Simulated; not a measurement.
ZnCu:
Space group Fd-3m, origin choice 1 (No. 227); a = b = c = 5.8207 Å, α = β = γ = 90.00°

| atom | site | symmetry | x | y | z |
|---|---|---|---|---|---|
| Cu | 8b | -43m | 0.5000 | 0.5000 | 0.5000 |
| Zn | 8a | -43m | 0.0000 | 0.0000 | 0.0000 |
(The calculation used a cell of 4 atoms; values per cell refer to that cell.)

Relaxed with PBEsol.

Question: Decompose the optical modes at the zone centre into irreducible representations, and say which are infrared and Raman allowed.

Answer: Point group m-3m: Γ_opt = T1u + 2T2g. Infrared: T1u. Raman: T2g.

Question: Assign frequencies (DFPT, plane-wave PAW PBEsol).

Answer: T1u 154, T2g 158, T2g 214 cm⁻¹.

The start of the workflow was typed in or built on a structure type; neither database checked (COD, Materials Project) lists it. It is not the phase usual at ambient conditions (space group No. 221). The cell was relaxed with PBEsol under the symmetry of its start; of distortions, only those at the zone centre were tested. No spin polarisation was allowed. As this level gives no gap, phonon frequencies hold no LO–TO term and depend on the k-mesh and smearing (Fermi–Dirac, 0.1 eV here).

Potentials: the earlier of the program's two PAW sets. The files were generated under PBE; for other functionals the program regenerates the frozen cores, and for LDA and PBEsol the local potential too.
